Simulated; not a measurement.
# Notes on a calculation: CuPt-type PaTe

Computed with an electronic-structure code (plane waves, PAW, 420 eV cutoff): PBEsol, scalar-relativistic, collinear spin, Γ-centred 10×10×10 mesh, 0.05 eV Gaussian smearing. The datasets are the program's generated set soft_2.

This is a trial structure: such lanthanide and actinide compounds mostly take the rock-salt structure.

The start:

```
Pa Te
1.0
     1.87524    1.08267    4.45116
    -1.87524    1.08267    4.45116
     0.00000   -2.16535    4.45116
Pa Te
1 1
Direct
  0.50000 0.50000 0.50000
  0.00000 0.00000 0.00000
```

Starting moments (μB, in the order of the atoms): 0.48, 0.0.

The runs in order:

```
run   level    k-mesh                                   kind  V (Å³/atom)  P (GPa)  E − E(final) (meV/atom)  gap on the mesh (eV)  largest moment (μB)
  1  PBEsol     6×6×6  shape and atoms relaxed, volume fixed        27.11     -0.3                        –                 metal                 0.65
  2  PBEsol  10×10×10  shape and atoms relaxed, volume fixed        27.11      0.3                      0.1                 metal                 0.00
  3  PBEsol  10×10×10  shape and atoms relaxed, volume fixed        27.22     -0.1                      0.0                 metal                 0.00
```

Cell and atoms are those of this level's equilibrium.

The final structure (symmetry read at 0.01 Å). Symmetry: R-3m, No. 166, trigonal system. The conventional cell has a = 3.937 Å, b = 3.937 Å, c = 12.167 Å, α = 90.00°, β = 90.00°, γ = 120.00°. Around Pa (site symmetry -3m) lie 6 Te at 3.05 Å. Te (site symmetry -3m) has 6 Pa at 3.05 Å as nearest neighbours. (Neighbours are counted to 15 % beyond the shortest distance.)

| atom | site | symmetry | x | y | z |
| --- | --- | --- | --- | --- | --- |
| Pa | 3b | -3m | 0.6667 | 0.3333 | 0.8333 |
| Te | 3a | -3m | 0.0000 | 0.0000 | 0.0000 |

At the final geometry the gap, band path included, is zero (metallic) and no site carries a moment. Against the elements' standard states, run alike and uncorrected, the formation energy is -0.59 eV/atom. The runs in the table took roughly 7 core-minutes.

**What lies behind the numbers.**

With 29 valence electrons in the calculation's cell and no magnetic order, the bands, two electrons each, can't all be full or empty: band theory demands a metal. (Only strong correlation, outside this picture, could make a Mott insulator of it.)

These numbers lack spin–orbit coupling. The run wasn't fully tested for a lower electronic state. The starting moments died out; a magnetic state reached from other starts isn't excluded.
